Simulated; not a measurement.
CsCl (rock salt), relaxed with HSE06 (plane waves, PAW): a = b = c = 7.0401 Å, α = β = γ = 90.00°.

- gap (eV) = 6.13
- B₀ by P(V) fit (GPa) = 12.9

Question: The same phase is relaxed and computed with r²SCAN in the same code. What are the cell and these values now?

Answer: a = 7.006 Å, b = 7.006 Å, c = 7.006 Å, α = 90.00°, β = 90.00°, γ = 90.00°.

- gap (eV): 5.48
- B₀ by P(V) fit (GPa): 14.3

Not the usual ambient phase: CsCl, rock salt. All cells were relaxed under the symmetry of their starts (and spin orders); stability against distortions was not tested throughout. Scalar-relativistic: spin–orbit coupling is off unless named, which matters more the heavier the elements.

Potentials: the earlier of the program's two PAW sets. The files were generated under PBE; for other functionals the program regenerates the frozen cores, and for LDA and PBEsol the local potential too.

The program is a plane-wave DFT code.
